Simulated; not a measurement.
A comparison from first-principles data. A metal film that reacts with Ge consumes substrate; on a shallow junction the depth consumed per thickness of contact matters as much as the driving force.

The reference row is NiGe. 8 nm of metal is deposited and fully reacted. All products have no gap at this level.

Where the numbers come from: volume per atom: r²SCAN, relaxed cell; metal volume, Ge volume: r²SCAN, the element in its room-temperature structure; ΔH_f: r²SCAN, 0 K, against the elements in the same set-up, no fitted corrections.

Whether these are the forms stable at ambient conditions was not checked: Ti5Ge3 (P6₃/mcm, hP16); TiGe2 (Fddd, oF24); Y5Ge4 (Pnma, oP36). All four compounds were run without spin polarisation. Spin–orbit coupling is left out unless named. No other phase of the formula is at hand at the same level beside Ti5Ge3 (P6₃/mcm, hP16), Y5Ge4 (Pnma, oP36), TiGe2 (Fddd, oF24). ΔH_f counts from the lowest computed solid of each element: Ge (Fd-3m), Ni (Fm-3m, ferromagnetic), Ti (P6/mmm, which r²SCAN puts below the room-temperature hcp form), Y (P6_3/mmc).

| crystal | Ge atoms per metal atom | V (Å³/atom) | V of the metal (Å³/atom) | V of Ge (Å³/atom) | ΔH_f (eV/atom) |
|---|---|---|---|---|---|
| Ti5Ge3 (P6₃/mcm, hP16) | 0.600 | 16.02 | 17.31 | 22.83 | −0.751 |
| TiGe2 (Fddd, oF24) | 2.000 | 15.82 | 17.31 | 22.83 | −0.396 |
| NiGe (Pnma), reference | 1.000 | 13.30 | 10.52 | 22.83 | −0.265 |
| Y5Ge4 (Pnma, oP36) | 0.800 | 24.36 | 33.49 | 22.83 | −1.020 |

Definitions used: Ge consumed = metal thickness × y × V(Ge)/V(metal); product = metal thickness × (1 + y) × V/V(metal); ratio = consumed/product; volume change = product/(metal + consumed) − 1.

### Question
From the table, find Ge consumed, product thickness, Ge consumed per nm of product and volume change for Ti5Ge3 (P6₃/mcm, hP16).

### Answer

1. Ge consumed: 8 × 0.600 × 22.83/17.31 = 6.33 nm
2. product thickness: 8 × (1 + 0.600) × 16.02/17.31 = 11.85 nm
3. Ge consumed per nm of product: 6.33/11.85 = 0.53
4. volume change: 100 × (11.85/(8 + 6.33) − 1) = −17 %

### Question
Which order results for Ge consumed per nm of product (lowest first)?

### Answer
The same steps for every row:

| crystal | Ge consumed (nm) | product thickness (nm) | consumed per nm of product | volume change (%) |
|---|---|---|---|---|
| Ti5Ge3 (P6₃/mcm, hP16) | 6.33 | 11.85 | 0.53 | −17 |
| TiGe2 (Fddd, oF24) | 21.10 | 21.93 | 0.96 | −25 |
| NiGe (Pnma), reference | 17.36 | 20.23 | 0.86 | −20 |
| Y5Ge4 (Pnma, oP36) | 4.36 | 10.47 | 0.42 | −15 |

Ranking by Ge consumed per nm of product, lowest first: Y5Ge4 (Pnma, oP36) (0.42 ± 0.013), Ti5Ge3 (P6₃/mcm, hP16) (0.53 ± 0.017), NiGe (0.86 ± 0.027), TiGe2 (Fddd, oF24) (0.96 ± 0.030). The ± follows from allowances picked for this note (volume per atom 1 %, 3 % for the model), carried to first order and added in quadrature; ≈ joins neighbours closer than their two ± added in quadrature. On this figure 2 of 3 candidates do clearly better than the reference.

Which phase forms first is kinetic; barrier heights, resistivities and agglomeration are not treated. Phases over 50 meV/atom above the lowest one at hand were not drawn (by r²SCAN where it compared them, else by the largest value; a layered or molecular lowest phase counts only with a dispersion term); other phases could lie lower still. Rows are perfect crystals in the structures named, stable or not; films, defects and interfaces will differ. Rows were sampled with a lean to familiar crystals, related or not, whatever their agreement with measurement; tables with many equal figures were not kept. Limits of the draw: ΔH_f under −0.03 eV/atom; for ΔH_f, runs without a dispersion term and no Mn. As a rule kept out of such tables: 4f compounds, open-shell compounds run without a Hubbard term, cells found unstable in the tests at hand, cells close to a higher symmetry, and runs set to a pressure or over 12 % in volume from the crystal's fullest run.
